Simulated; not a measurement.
**Formation energy of CsCl-type RaSe**

Method: PBEsol, scalar-relativistic; no spin polarisation; PAW, 600 eV, 8×8×8 k-mesh, Gaussian smearing of 0.05 eV. The datasets are the program's generated set soft_2.

This is a trial structure: the heavier alkaline earths' oxides and chalcogenides take the rock-salt structure.

The structure is cubic, space group Pm-3m (No. 221). The conventional cell has a = 4.012 Å, b = 4.012 Å, c = 4.012 Å, α = 90.00°, β = 90.00°, γ = 90.00°. Ra (site symmetry m-3m) is surrounded by 8 Se at 3.47 Å. Around Se (site symmetry m-3m) lie 8 Ra at 3.47 Å. (Shells end 15 % past the nearest neighbour.)

The elements were computed in their standard states with the same datasets, cutoff and functional (metals past bismuth relaxed, though not below 94.5 % of their measured volumes, the rest of the way estimated from pressure and bulk modulus). Total energies depend on the potentials used, so only differences within one code and one set of settings carry meaning.

Energy of the relaxed cell (2 atoms, smearing extrapolated to zero): -20613.195 eV. Elements, in eV/atom: Ra -15185.392, Se -5424.208.

Q: What is the formation energy?

A: [-20613.195 − (1 × -15185.392 + 1 × -5424.208)] / 2 = -1.80 eV/atom, or -173 kJ per mole of atoms.

The value is for 0 K, without zero-point energy. Uncorrected semilocal values for oxides, chalcogenides and halides often miss by tenths of an eV an atom. A negative value shows stability against the elements alone, not against other compounds or structures.

Formal charges Ra²⁺, Se²⁻ balance and leave closed shells on every ion, so a band insulator is expected, and the gap is 1.52 eV.

Kohn–Sham gaps of semilocal functionals lie under measured ones, often by a third or more. Spin–orbit coupling, which matters for such heavy elements, is left out.

Timing: 5 of the runs behind this (PBEsol single point; inputs of 2 atoms) took 1.1 to 4.4 s of wall time each (median 1.3 s), on 4 threads of Arm Neoverse V1. Launch command: `dft run input.yaml --threads 4 --pin off --max-ram 4096MiB --backend cpu --events-out ev --progress --plain --runs-dir out`. The hosts were shared, so the times are rough. The program was a development build.
